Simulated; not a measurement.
Input:

P2Ru:
```
CELL_PARAMETERS angstrom
      5.10260     0.00000     0.00000
      0.00000     5.86861     0.00000
      0.00000     0.00000     2.86202
ATOMIC_POSITIONS crystal
  P  0.33752 0.87183 0.50000
  P  0.66248 0.12817 0.50000
  P  0.83752 0.62817 0.00000
  P  0.16248 0.37183 0.00000
  Ru 0.50000 0.50000 0.50000
  Ru 0.00000 0.00000 0.00000
```

This is the PBEsol-relaxed structure. Cartesian axes are those of the cell as given.

**Question.** All from plane-wave PAW PBEsol, unless another level is named. Give the Poisson's ratio.

**Answer.** 0.21.

**Question.** Predict the elastic constants (relaxed ions, GPa).

**Answer.** C11 = 409, C22 = 516, C33 = 342, C12 = 137, C13 = 132, C23 = 48.5, C44 = 93.3, C55 = 190, C66 = 172.

Space group Pnnm. The first step of the workflow began from a Materials Project structure, measured or hypothetical; the Crystallography Open Database files this formula in space group No. 58, but the cells were not matched. Whether it is the stable phase at ambient conditions was not checked. The PBEsol relaxation kept the symmetry of its start; whether a distortion lowers the energy is not shown. The run is not spin-polarised.

Potentials: the later of the program's two PAW sets.
